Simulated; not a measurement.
**Relaxing a structure of MgB$_{2}$**

The start is a relaxed MgB2 cell displaced along its unstable phonon at q = Γ (152i cm⁻¹), largest move 0.15 Å. Cell shape, volume and atoms are optimised at zero target pressure with PBE (plane waves to 420 eV, PAW, scalar-relativistic). The first steps use a coarse 12×12×5 k-mesh.

The start:
```
CELL_PARAMETERS angstrom
      2.75486    -1.52731     0.00000
      2.75486     1.52731     0.00000
     -1.05771     0.00000     7.54312
ATOMIC_POSITIONS crystal
  B  0.80426 0.70605 0.10156
  B  0.47395 0.39712 0.10728
  B  0.19574 0.29395 0.89844
  B  0.52605 0.60288 0.89272
  Mg 0.14702 0.10892 0.33099
  Mg 0.85298 0.89108 0.66901
```

Problem. What is the largest force in the starting geometry, and on which atom (counted from 1)?

Solution. 0.45 eV/Å, on B2, B4 (atoms numbered as listed).

Problem. How much energy is released per atom?

Solution. 0.01 eV/atom.

Problem. How do the shortest distances between atoms change?

Solution. The closest pairs of elements (up to four, under 3.6 Å), start → end: B–B 1.77 → 1.78 Å; B–Mg 2.38 → 2.44 Å; Mg–Mg 3.05 → 3.11 Å.

Problem. Write out the relaxed structure.

Solution. 
```xyz
6
Lattice="3.1142 0.0000 0.0000 1.5140 2.7233 0.0000 0.2609 1.1218 7.4986" Properties=species:S:1:pos:R:3 pbc="T T T"
B      1.5653     2.3940     6.7205
B      3.1494     3.3268     6.7220
B      3.3239     1.4511     0.7780
B      1.7398     0.5183     0.7766
Mg     3.1911     1.4491     5.0373
Mg     1.6981     2.3960     2.4612
```

Final values are on a 14×14×5 k-mesh of the relaxed cell. No spin polarisation in the result.

The run could not lose the symmetry of its start: the end is stationary, and may be a saddle point rather than a minimum.

The relaxed structure here is a generated cell of MgB2: the first start was made by placing the elements on the sites of a structure type, and the end was not matched to a known phase here, so it may be hypothetical. Known forms of MgB2 include space group No. 191.
